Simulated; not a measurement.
SnO, one structure, two calculations

Cell: a Materials Project structure (computed, not necessarily an observed phase), its atoms then relaxed with PBE in this cell.

```yaml
crystal:
  lattice:
    - [3.81370, 0.00000, 0.00000]
    - [0.00000, 3.81370, 0.00000]
    - [0.00000, 0.00000, 4.88691]
  atoms:
    - { symbol: Sn, position: [0.00000, 0.50000, 0.23930] }
    - { symbol: Sn, position: [0.50000, 0.00000, 0.76070] }
    - { symbol: O, position: [0.50000, 0.50000, 0.00000] }
    - { symbol: O, position: [0.00000, 0.00000, 0.00000] }
```

Sites (sets of like atoms) are named by element and the number of their first atom in this list.

First run. The numbers come from a DFT calculation (PBE, plane waves and PAW, scalar-relativistic, 420 eV cutoff, Γ-centred 9×9×7 k-points, Fermi–Dirac smearing 0.01 eV).

```csv
site,atom,V_zz (10²¹ V/m²),η
Sn,1,-17.60,0.00
O,3,0.48,0.00
```

Second run. The same atoms and settings, except that the functional is r2SCAN and the cutoff is 500 eV.

**Question.** Given the first result, estimate the second.

**Answer.** 

| site | atom | V_zz | η | change of V_zz |
| --- | --- | --- | --- | --- |
| Sn | 1 | -18.96 | 0.00 | -1.36 |
| O | 3 | 0.54 | 0.00 | +0.06 |

The largest change of V_zz is on Sn, from -17.60 to -18.96. In per cent, |V_zz| changes by +8 on Sn (all sites that start above 0.5). Isomer shifts (Sn against SnO₂, from the density at the nucleus and a line fitted to measured compounds for each functional; the lines scatter by about 0.1 mm/s, so smaller changes between functionals mean little): Sn 2.71 → 2.72 mm/s.

Without spin–orbit coupling (the program notes it for Sn) the gradients can shift by some per cent, and by up to a factor of two, as the program warns.
For the first run: With a gap of 0.2 eV on this mesh, small gradients can still move by 0.1 × 10²¹ V/m² or more as the k-mesh gets denser.
For the second run: The largest force is 0.5 eV/Å, so the atoms aren't at the calculated equilibrium and relaxing them would move these values. With these PAW files V_zz is typically within 2 to 3 % of all-electron values, but misses above 10 % occur on Sn. With a gap of 0.3 eV on this mesh, small gradients can still move by 0.1 × 10²¹ V/m² or more as the k-mesh gets denser.

Run times: of two timed runs behind this (inputs of 4 atoms), the shorter took 33 s of wall time and the longer 38 s, on one thread of Arm Neoverse N1. Launch command: `dft run input.yaml --threads 1 --pin off --max-ram 3072MiB --backend cpu --events-out ev --progress --plain --runs-dir out`. The hosts were shared, so the times are rough. The program was a development build.
